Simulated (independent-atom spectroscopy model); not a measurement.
## X-ray reflectivity of CaF₂ / Zr / HfO₂ / SrTiO₃

Calculated: specular X-ray reflectivity by Parratt recursion with Névot-Croce roughness and Henke factors; no beam divergence or background; θ is the grazing angle of incidence, not 2θ. Photon energy 8047.8 eV; layers from the top.

| layer | density (g/cm³) | thickness (nm) | roughness of its top (nm) |
| --- | --- | --- | --- |
| CaF₂ | 2.75 | 55.9 | 0.68 |
| Zr | 6.27 | 3.81 | 0.8 |
| HfO₂ | 9.42 | 5.51 | 0.39 |
| SrTiO₃ | 5.12 | substrate | 0.52 |

(θ (°), log₁₀ R): (0.070, -0.01), (0.090, -0.01), (0.110, -0.02), (0.130, -0.02), (0.150, -0.03), (0.170, -0.03), (0.190, -0.04), (0.210, -0.06), (0.230, -0.11), (0.250, -0.94), (0.270, -0.54), (0.290, -0.38), (0.310, -0.52), (0.330, -0.56), (0.350, -0.50), (0.370, -0.98), (0.390, -0.69), (0.410, -0.87), (0.430, -1.33), (0.450, -1.03), (0.470, -1.31), (0.490, -1.89), (0.510, -1.50), (0.530, -1.80), (0.550, -2.83), (0.570, -2.04), (0.590, -2.34), (0.610, -3.83), (0.630, -2.44), (0.650, -2.79), (0.670, -3.50), (0.690, -2.52), (0.710, -2.77), (0.730, -3.80), (0.750, -2.65), (0.770, -2.69), (0.790, -3.75), (0.810, -3.05), (0.830, -2.82), (0.850, -3.41), (0.870, -4.02), (0.890, -3.22), (0.910, -3.42), (0.930, -4.37), (0.950, -4.07), (0.970, -3.92), (0.990, -3.72), (1.010, -3.78), (1.030, -5.38), (1.050, -3.78), (1.070, -3.40), (1.090, -3.74), (1.110, -4.07), (1.130, -3.40), (1.150, -3.39), (1.170, -3.89), (1.190, -3.63), (1.210, -3.37), (1.230, -3.63), (1.250, -3.98)

The reflectivity stays below one half from 0.25° on. Away from its ends the grid shows 15 minima deeper than 0.02 in log₁₀ R, and log₁₀ R is -4.0 at 1.25°. Above the critical angle this step would barely resolve the fastest fringes.
